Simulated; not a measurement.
# Is this HfBi3O stable against decomposition?

Method: DFT PBE, scalar-relativistic, plane waves, PAW. All cells share a 420 eV cutoff and Γ-centred k meshes spaced about 0.3 Å⁻¹ or finer (0.25 for metals, 2π included). No spin polarisation.

Energies over the elements count from the elements' standard structures at the same level (O₂ as a molecule), with no fitted energy shifts.

These are static total energies at zero pressure. Spin–orbit coupling, which can matter for Bi and Hf, is left out.

The competitors are the elements and 11 reference phases of this chemical system (from databases or known types, among them Bi13O20, Bi2O3, Bi2O5, Bi3O2, Bi4O7, BiO2, Hf2Bi, Hf3Bi), relaxed at the same level; other known phases may be missing.

The candidate was reached from: a cell proposed by chemical analogy.

```xyz
10
Lattice="3.6324 0.0000 0.0000 0.0000 3.6324 0.0000 0.0000 0.0000 19.8047" Properties=species:S:1:pos:R:3 pbc="T T T"
Hf    0.0000    1.8162   18.6252
Hf    1.8162    0.0000    1.1795
Bi    1.8162    0.0000   11.3100
Bi    1.8162    0.0000   16.5711
Bi    0.0000    1.8162   13.3069
Bi    0.0000    1.8162    8.4947
Bi    0.0000    1.8162    3.2336
Bi    1.8162    0.0000    6.4978
O     1.8162    1.8162    0.0000
O     0.0000    0.0000    0.0000
```

Task: Into what would it decompose?

Result: Its formation energy is -0.926 eV/atom. The lowest competing mixture at this composition is this:

| phase | space group | source | share of atoms | ΔE_f (eV/atom) |
| --- | --- | --- | --- | --- |
| Bi | - | element | 0.4000 | -0.0015 |
| HfBi2 | Pnnm (No. 58) | Materials Project | 0.3000 | -0.127 |
| HfO2 | P2_1/c (No. 14) | COD | 0.3000 | -3.461 |

The lowest database cell of Bi (-0.0015) lies slightly below the reference, hence the non-zero entry.

The mixture lies at -1.077 eV/atom, and the candidate lies 151 meV/atom above it. The candidate matches no cell in the subsets of the Crystallography Open Database and the Materials Project at hand. It is metastable at best. Phonons aren't part of this comparison.
